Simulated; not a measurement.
Two inputs for LiNb₂P₂O₁₀

Cell: a computed structure from the Materials Project (it need not be an observed phase).

Space group C2/m (No. 12); a = 9.5544, b = 9.2488, c = 4.1480 Å, β = 92.14°.

| site | Wyckoff | site symmetry | x | y | z |
| --- | --- | --- | --- | --- | --- |
| Li | 2a | 2/m | 0.0000 | 0.0000 | 0.0000 |
| Nb | 4i | m | 0.7377 | 0.0000 | 0.2426 |
| P | 4h | 2 | 0.5000 | 0.7469 | 0.5000 |
| O6 | 8j | 1 | 0.4061 | 0.8425 | 0.7046 |
| O7 | 8j | 1 | 0.5935 | 0.6483 | 0.7183 |
| O8 | 4i | m | 0.2469 | 0.0000 | 0.1940 |

One atom of each set is listed; the run and its k-mesh use a cell of 15 atoms with edges of 6.65, 6.65, 4.15 Å.

Reference run. All values are calculated (DFT, PBE, plane waves and PAW, scalar-relativistic, 420 eV cutoff, Γ-centred 5×5×8 k-points, Fermi–Dirac smearing 0.05 eV), not measured.

(1) The input is changed as follows: `scf.initial_density.chi_scale`: not typed → 0.3; `kpoints.mp_grid.grid`: [5, 5, 8] → [2, 2, 3]. What happens to V_zz (10²¹ V/m²) and η?

Results:

(1) 

| site | V_zz reference | η reference | V_zz changed | η changed |
| --- | --- | --- | --- | --- |
| Li | 0.23 | 0.61 | 0.23 | 0.63 |
| Nb | 5.33 | 0.83 | 4.67 | 0.92 |
| P | 1.63 | 0.13 | 1.72 | 0.13 |
| O6 | 10.10 | 0.09 | 10.05 | 0.07 |
| O7 | 10.32 | 0.21 | 10.30 | 0.19 |
| O8 | 1.12 | 0.41 | 1.31 | 0.18 |

The largest change of V_zz is on Nb, from 5.33 to 4.67. In per cent, |V_zz| changes by -12 on Nb, 0 on O (all sites that start above 2). Where |V_zz| stays above 0.1, η moves most on O8, from 0.41 to 0.18. SCF iterations: 9 and 12. In the changed run the k-mesh is coarser than the standard one, so its values aren't converged ones.

On the reference run: The largest force is 0.5 eV/Å, so the atoms aren't at the calculated equilibrium and relaxing them would move these values. The run finds no gap above 0.1 eV (a metal, or nearly one), so the gradients can move by 10 % or more with the k-mesh. Without spin–orbit coupling (the program notes it for Nb) the gradients can shift by some per cent, and by up to a factor of two, as the program warns. Semilocal functionals can leave a metal where correlation in the d or f shell opens a gap in the real compound, and that would change the values at and beside Nb. With these PAW files V_zz is typically within 2 to 3 % of all-electron values, but misses above 10 % occur on Li.

Run times: of two timed runs behind this (inputs of 15 atoms), the shorter needed 17 s of wall time and the longer 94 s, on one thread of Arm Neoverse V1. Launch command: `dft run input.yaml --threads 1 --pin off --max-ram 3072MiB --backend cpu --events-out ev --progress --plain --runs-dir out`. The hosts were shared with other jobs. The program was a development build.
